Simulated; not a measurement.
# Is this ZnInP stable against decomposition?

These are results of DFT PBE, scalar-relativistic, plane waves, PAW, not measurements. All cells share a 420 eV cutoff and Γ-centred k meshes spaced at most about 0.3 Å⁻¹ (about 0.25 or finer for metals, 2π included). No spin polarisation.

The zero of energy is the elements' standard structures at the same level; no fitted shifts are applied. The references include black phosphorus.

These are static total energies at zero pressure. The reference form of P is held partly by dispersion forces, which this level lacks.

The competitors are the elements and 6 reference phases of this chemical system (from databases or known types: InP, InP3, Zn3In, Zn3P2, ZnIn3, ZnP2), relaxed at the same level; other known phases may be missing.

The candidate was reached from: DyCuSi type (P-6m2).

```xyz
3
Lattice="4.0376 0.0000 0.0000 -2.0188 3.4967 0.0000 0.0000 0.0000 4.8597" Properties=species:S:1:pos:R:3 pbc="T T T"
Zn    2.0188    1.1656    2.4299
In    0.0000    0.0000    0.0000
P     0.0000    2.3311    2.4299
```

The lowest competing mixture at this composition:

```json
{"phase": "In", "space group": "-", "source": "element", "share of atoms": "0.2222", "ΔE_f (eV/atom)": "-0.0017"}
{"phase": "InP", "space group": "F-43m (No. 216)", "source": "Materials Project", "share of atoms": "0.2222", "ΔE_f (eV/atom)": "-0.245"}
{"phase": "Zn3P2", "space group": "P4_2/nmc (No. 137)", "source": "Materials Project", "share of atoms": "0.5556", "ΔE_f (eV/atom)": "-0.208"}
```

The lowest database cell of In (-0.0017) lies slightly below the reference, hence the non-zero entry.

Question: What are the hull's energy here, the candidate's formation energy and its margin?

Answer: The hull lies at -0.170 eV/atom, the weighted sum of the last column. The candidate has -0.027 eV/atom, which is 143 meV/atom above it. The candidate matches no cell in the subsets of the Crystallography Open Database and the Materials Project at hand. It is metastable at best. Whether it is a true minimum wasn't tested by phonons.
